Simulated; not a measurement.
TiS$_{2}$ (CdI2 type)

```yaml
crystal:
  lattice:
    - [3.40998, 0.00000, 0.00000]
    - [-1.70499, 2.95313, 0.00000]
    - [0.00000, 0.00000, 5.74070]
  atoms:
    - { symbol: Ti, position: [0.00000, 0.00000, 0.00000] }
    - { symbol: S, position: [0.33333, 0.66667, 0.24491] }
    - { symbol: S, position: [0.66667, 0.33333, 0.75509] }
```

Two coordinates are scanned: the volume, and the ratio of the stretch along z (the conventional c axis) to the stretch across it. Atoms keep their fractional coordinates.

All values below come from r2SCAN+rVV10 (plane waves to 500 eV, PAW, scalar-relativistic). k mesh 16×16×8 (Γ-centred), Fermi-Dirac smearing 0.05 eV. E stands for the smeared free energy. As the atoms are clamped, bonds stretch with the cell, which overstates energies and stresses. As the smearing reaches across the gap at some points, the response to shear is sensitive to the k mesh, so small differences along c/a are uncertain. TiS2 is run without spin polarisation. TiS2 was relaxed with its symmetry unable to fall. ΔE is measured from the relaxed starting cell.

| ΔE (meV/atom) | V/V₀ = 0.920 | V/V₀ = 0.947 | V/V₀ = 0.973 | V/V₀ = 1.000 | V/V₀ = 1.027 | V/V₀ = 1.053 | V/V₀ = 1.080 |
|---|---|---|---|---|---|---|---|
| (c/a)/(c/a)₀ = 0.920 | [?] | 41 | [?] | 25 | [?] | 44 | [?] |
| (c/a)/(c/a)₀ = 0.947 | 54 | [?] | 15 | 11 | 16 | [?] | 49 |
| (c/a)/(c/a)₀ = 0.973 | 48 | 22 | 7 | 3 | 7 | 20 | 39 |
| (c/a)/(c/a)₀ = 1.000 | 46 | 20 | 5 | 0 | 4 | 16 | 36 |
| (c/a)/(c/a)₀ = 1.027 | 50 | 23 | 8 | 3 | 7 | 19 | 37 |
| (c/a)/(c/a)₀ = 1.053 | 58 | [?] | 16 | 11 | 14 | [?] | 45 |
| (c/a)/(c/a)₀ = 1.080 | 72 | 44 | [?] | 23 | [?] | 39 | 57 |

### Question
Fill in the missing entries.

### Answer

- (c/a)/(c/a)₀ = 0.920, V/V₀ = 0.920: 66
- (c/a)/(c/a)₀ = 0.920, V/V₀ = 0.973: 28
- (c/a)/(c/a)₀ = 0.920, V/V₀ = 1.027: 30
- (c/a)/(c/a)₀ = 0.920, V/V₀ = 1.080: 64
- (c/a)/(c/a)₀ = 0.947, V/V₀ = 0.947: 29
- (c/a)/(c/a)₀ = 0.947, V/V₀ = 1.053: 29
- (c/a)/(c/a)₀ = 1.053, V/V₀ = 0.947: 31
- (c/a)/(c/a)₀ = 1.053, V/V₀ = 1.053: 26
- (c/a)/(c/a)₀ = 1.080, V/V₀ = 0.973: 29
- (c/a)/(c/a)₀ = 1.080, V/V₀ = 1.027: 27

(A scan under strain: stresses follow from slopes of the energy per volume, elastic moduli from its curvatures.)
